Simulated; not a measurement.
MgS in space group P4_2/mmc (No. 131; Mg on 2c, S on 2e) at seven volumes, plane-wave PAW HSE06, shape and atoms relaxed at each. One row is withheld.

```json
[
 {"V (Å³/atom)": "20.965", "P (GPa)": "5.83", "gap on the k-mesh (eV)": "2.10"},
 {"V (Å³/atom)": "21.657", "P (GPa)": "3.60", "gap on the k-mesh (eV)": "2.11"},
 {"V (Å³/atom)": "22.348", "P (GPa)": "1.67", "gap on the k-mesh (eV)": "2.12"},
 {"V (Å³/atom)": "23.039", "P (GPa)": "0.00", "gap on the k-mesh (eV)": "2.02"},
 {"V (Å³/atom)": "23.730", "P (GPa)": "-1.45", "gap on the k-mesh (eV)": "1.91"},
 {"V (Å³/atom)": "24.421", "P (GPa)": "?", "gap on the k-mesh (eV)": "?"},
 {"V (Å³/atom)": "25.112", "P (GPa)": "-3.78", "gap on the k-mesh (eV)": "1.72"}
]
```

Problem. Fit the shown pressures and predict the withheld one.

Solution. P = (3/2)B₀(x^(7/2) − x^(5/2))[1 + (3/4)(B′ − 4)(x − 1)] with x = (V₀/V)^(2/3). Least squares on the six rows gives V₀ = 23.039 Å³/atom, B₀ = 51.7 GPa, B′ = 3.80. At V = 24.421, x = 0.9619 and P = -2.70 GPa. The run itself gave -2.70 GPa.

Problem. Do the same for the gap.

Solution. A parabola in y = ln(V/V₀) gives E_g = 2.03 + (-2.4)y + (-15)y² eV; at y = 0.0583 that is 1.84 eV. The run gave 1.81 eV. The shown gaps barely change up to 22.348 Å³/atom and then fall by about 0.1 eV per step. A single parabola smooths over this kink, so it serves only as a rough interpolation here.

A made-up cell: these elements were put on the sites of a structure type; neither database checked (COD, Materials Project) lists it. COD files the formula under space group No. 225, so this cell is another polymorph or a model. Its standing as an ambient phase is unchecked. The cell was relaxed with HSE06 under the symmetry of its start; whether a distortion lowers the energy is not shown.

Potentials: the later of the program's two PAW sets.
